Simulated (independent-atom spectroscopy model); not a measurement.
## Cr₃C: X-ray fluorescence

Material: Cr₃C, density 7.289 g/cm³ (from a DFT-relaxed cell). Calculated with the Sherman equation for a thick sample under monochromatic light: primary fluorescence only, ideal detector. Only a fixed set of main lines is modelled (Kα, Kβ; from Sc Lℓ, Lη, Lα, Lβ1-4,6,15, Lγ1-3; from Gd Mα and Mβ, which are rough), and Siegbahn partners within 80 eV are merged at their weighted mean. Lines under 1 keV or 0.3 % are left out.

Conditions: 22.163 keV photons, incidence 30°, take-off 60° from the surface.

```tsv
energy (keV)	assignment	relative intensity	depth (μm)
5.412	Cr Kα1,2	100.0	11
5.947	Cr Kβ1,3	15.6	14
```

The depth is the 1/e sampling depth of each line in this geometry.

No peak is listed for C: its lines are not excited, lie outside the range or fall under the cut.
